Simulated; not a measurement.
PRu:
```
CELL_PARAMETERS angstrom
      2.91538     0.00000     0.00000
      0.00000     2.91538     0.00000
      0.00000     0.00000     2.91538
ATOMIC_POSITIONS crystal
  Ru 0.00000 0.00000 0.00000
  P  0.50000 0.50000 0.50000
```

Relaxed with PBEsol. Special points in fractions of this cell's reciprocal vectors: Γ (0.000, 0.000, 0.000); X (0.000, 0.500, 0.000); M (0.500, 0.500, 0.000); R (0.500, 0.500, 0.500).

Task: List the band energies nearest the Fermi level at these points for PBEsol with spin–orbit coupling (plane waves, PAW).

Result: In eV from the Fermi level; about four levels below and three above (degenerate sets whole), none deeper than 8.9 eV; points with the same levels are listed once.

```
k                    below                          above
-  -----------------------  -----------------------------
Γ  -0.04 -0.04 -0.04 -0.04  7.57 7.57 8.61 8.61 8.61 8.61
X  -4.29 -4.29 -1.04 -1.04            0.40 0.40 4.76 4.76
M  -3.04 -3.04 -2.93 -2.93            0.15 0.15 0.74 0.74
R  -8.30 -8.30 -8.07 -8.07            0.28 0.28 0.28 0.28
```

Space group Pm-3m (CsCl type). A made-up cell: these elements were put on the sites of a structure type; neither database checked (COD, Materials Project) lists it. Whether it is the stable phase at ambient conditions was not checked. The cell was relaxed with PBEsol under the symmetry of its start; whether a distortion lowers the energy is not shown. No spin polarisation was allowed.

Potentials: the earlier of the program's two PAW sets. The files were generated under PBE; for other functionals the program regenerates the frozen cores, and for LDA and PBEsol the local potential too.
